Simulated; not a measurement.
## Sb₂Se₃ — coordination and 121Sb quadrupole coupling

Cell: an entry of the Crystallography Open Database (COD; perhaps a calculated or model structure), ions relaxed with PBE at fixed cell.

Space group Pnma (No. 62); a = 11.7940, b = 3.9860, c = 11.6480 Å.

```
site  Wyckoff  site symmetry       x       y       z
 Sb1       4c            .m.  0.5255  0.2500  0.1722
 Sb5       4c            .m.  0.6483  0.7500  0.4613
 Se9       4c            .m.  0.6280  0.7500  0.0538
Se13       4c            .m.  0.7141  0.2500  0.3053
Se17       4c            .m.  0.4445  0.7500  0.3698
```

One atom of each set is listed.

Computed with an electronic-structure code: DFT, r2SCAN, plane waves and PAW, scalar-relativistic, 500 eV cutoff, Γ-centred 3×7×3 k-points, Fermi–Dirac smearing 0.02 eV.

Q(121Sb) = -543.0 mb.

**Question.** Order the Sb environments from the weakest to the strongest quadrupole coupling.
A. Sb5: 3 Se at 2.63–2.81 Å; also 4 Se at 3.01–3.48 Å
B. Sb1: 3 Se at 2.71 Å; also 3 Se at 3.19 Å

**Answer.** B (157 MHz, η = 0.47), A (206 MHz, η = 0.03).

At Sb1 V_zz stands upright on the plane through its three neighbours (within 10°). Like point charges on the first shell alone (each adding as 1/d³) would put Sb1 above Sb5: the covalent part of each bond and the atoms beyond the first shell count as well.

The largest force is 0.3 eV/Å, so the atoms aren't at the calculated equilibrium and relaxing them would move these values. Without spin–orbit coupling (the program notes it for Sb) the gradients can shift by some per cent, and by up to a factor of two, as the program warns. With these PAW files V_zz is typically within 2 to 3 % of all-electron values, but misses above 10 % occur on Sb.

Run time: the run behind this (20 atoms in its input) took 4 min of wall time on 2 threads of Intel Xeon at 2.5 GHz (Skylake/Cascade Lake), with a peak memory of 3.2 GiB. The command was `dft run input.yaml --threads 2 --pin off --max-ram 5120MiB --backend cpu --events-out ev --progress --plain --runs-dir out`. The host was shared, and the program was a development build.
